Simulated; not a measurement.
CuCl:
```
CuCl
1.0
    0.00000     2.72411     2.72411
    2.72411     0.00000     2.72411
    2.72411     2.72411     0.00000
Cu Cl
1 1
Direct
  0.75000   0.75000   0.75000
  0.50000   0.50000   0.50000
```

Relaxed with HSE06. Special points in fractions of this cell's reciprocal vectors: Γ (0.000, 0.000, 0.000); X (0.500, 0.000, 0.500); U (0.625, 0.250, 0.625); K (0.375, 0.375, 0.750); L (0.500, 0.500, 0.500); W (0.500, 0.250, 0.750).

List the band energies nearest the valence-band maximum at these points for HSE06 (plane waves, PAW).

In eV from the valence-band maximum; about four levels below and three above (degenerate sets whole), none deeper than 8.9 eV; … stands for higher levels left out; points with the same levels are listed once.

```csv
k,below,above
Γ,-1.76 -1.76 0.00 0.00 0.00,2.35 …
X,-1.59 -1.53 -1.32 -1.32,5.08 6.41 10.65
U,-1.70 -1.56 -1.25 -1.06,5.97 7.10 9.85
L,-1.69 -1.69 -1.64 -0.63 -0.63,4.81 8.64 …
W,-1.85 -1.57 -1.41 -0.97,6.74 7.35 9.35
```

Space group F-43m (zinc blende). Symmetry was held in the HSE06 relaxation. No spin polarisation was allowed. The hybrid was solved on a coarse mesh, the path and, where they were found, the r²SCAN edge points; its band edges are the extreme levels among these.

Potentials: the later of the program's two PAW sets.
